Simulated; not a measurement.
V:
```yaml
crystal:
  lattice:
    - [0.00000, 2.84102, 2.84102]
    - [2.84102, 0.00000, 2.84102]
    - [2.84102, 2.84102, 0.00000]
  atoms:
    - { symbol: V, position: [0.00000, 0.00000, 0.00000] }
    - { symbol: V, position: [0.25000, 0.25000, 0.25000] }
```
The run is spin-polarised.

This is the r²SCAN-relaxed structure.

Problem. All from r²SCAN (plane waves, PAW), unless another level is named. Estimate the magnetic order.

Solution. ferromagnetic.

Space group Fd-3m (diamond). The start of the workflow was typed in or built on a structure type; neither database checked (COD, Materials Project) lists it. It is not the phase usual at ambient conditions (space group No. 229). Symmetry was held in the r²SCAN relaxation; its stability against distortions is not shown here. Spin order of the final state: ferromagnetic, chosen from 4 collinear starts compared on coarse meshes (ties went to the first, and starts can fall back to one state), not a proven ground state. Other orbital occupations within this spin state were not tried.

Potentials: the later of the program's two PAW sets.
